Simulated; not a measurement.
Simulated powder pattern, Cu Kα, λ = 1.54184 Å (kinematic, ideal powder, no thermal factors, no anomalous dispersion; the 30 strongest lines at most, above 1 %, up to 2θ = 90°):

```json
[
 {"2θ (°)": "34.63", "d (Å)": "2.590", "I/Imax (%)": "24"},
 {"2θ (°)": "36.72", "d (Å)": "2.448", "I/Imax (%)": "27"},
 {"2θ (°)": "39.35", "d (Å)": "2.290", "I/Imax (%)": "100"},
 {"2θ (°)": "51.36", "d (Å)": "1.779", "I/Imax (%)": "15"},
 {"2θ (°)": "62.06", "d (Å)": "1.496", "I/Imax (%)": "17"},
 {"2θ (°)": "67.89", "d (Å)": "1.381", "I/Imax (%)": "19"},
 {"2θ (°)": "73.06", "d (Å)": "1.295", "I/Imax (%)": "2.5"},
 {"2θ (°)": "74.33", "d (Å)": "1.276", "I/Imax (%)": "19"},
 {"2θ (°)": "76.01", "d (Å)": "1.252", "I/Imax (%)": "13"},
 {"2θ (°)": "78.09", "d (Å)": "1.224", "I/Imax (%)": "2.7"},
 {"2θ (°)": "84.67", "d (Å)": "1.145", "I/Imax (%)": "3.3"},
 {"2θ (°)": "88.33", "d (Å)": "1.107", "I/Imax (%)": "2.9"}
]
```

The pattern belongs to a structure relaxed with LDA (plane waves, PAW).

**Question.** Pick the material that matches.
A) NbP, CsCl type
B) KMgF3, cubic perovskite
C) LiF, rock salt
D) Li, hcp (Mg type)

**Answer.** D, Li, hcp (Mg type)

**Question.** Give the lattice parameters.

**Answer.** a = 2.991 Å, c = 4.895 Å.

Space group P6_3/mmc (hcp (Mg type)). The first step of the workflow began from a Materials Project structure, measured or hypothetical; the Crystallography Open Database files this formula in space group No. 194, but the cells were not matched. It is not the phase usual at ambient conditions (space group No. 229). The cell was relaxed with LDA under the symmetry of its start; of distortions, only those at the zone centre were tested. Axis ratios of metals converge slowly with the k-mesh, so a and c are less sure than the volume.

Potentials: the later of the program's two PAW sets.
